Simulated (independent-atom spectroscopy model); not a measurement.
## X-ray fluorescence of KPPdS₄

Material: KPPdS₄, density 2.455 g/cm³ (from a DFT-relaxed cell). Calculated with the Sherman equation for a thick sample under monochromatic light: primary fluorescence only, ideal detector. Only a fixed set of main lines is modelled (Kα, Kβ; from Sc Lℓ, Lη, Lα, Lβ1-4,6,15, Lγ1-3; from Gd Mα and Mβ, which are rough), and Siegbahn partners within 80 eV are merged at their weighted mean. Lines under 1 keV or 0.3 % are left out.

Conditions: 30 keV photons, incidence 45°, take-off 45° from the surface.

| energy (keV) | assignment | relative intensity | depth (μm) |
| --- | --- | --- | --- |
| 21.020 | Pd Kα2 | 52.4 | 130 |
| 21.177 | Pd Kα1 | 100.0 | 130 |
| 23.809 | Pd Kβ1,3 | 30.4 | 140 |
| 24.299 | Pd Kβ2 | 5.2 | 150 |

The depth is the 1/e sampling depth of each line in this geometry.

No peak is listed for K, P, S: its lines are not excited, lie outside the range or fall under the cut.
